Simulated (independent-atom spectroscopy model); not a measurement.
Ion backscattering of CaNi₅

Material: CaNi₅, density 6.909 g/cm³ (from a DFT-relaxed cell). Simulated ion backscattering from a thin film (Rutherford cross sections with L'Ecuyer screening, mean atomic weights, no energy loss or resonances); ideal resolution, and atoms about as light as the ion give no peak.

Input settings:

```yaml
task: "rbs"
elements: ["Ca", "Ni"]
counts: [1, 5]
density: 6.909   # g/cm^3
ion: "He"
ion_energy: 2.0   # MeV
scattering_angle: 120   # deg
```

Conditions: 2 MeV ⁴He ions, scattering angle 120°.

```
energy (keV)  assignment  relative intensity  kinematic factor  cross section (b/sr)
        1481          Ca                10.2            0.7403                 0.909
        1629          Ni               100.0            0.8147                  1.79
```
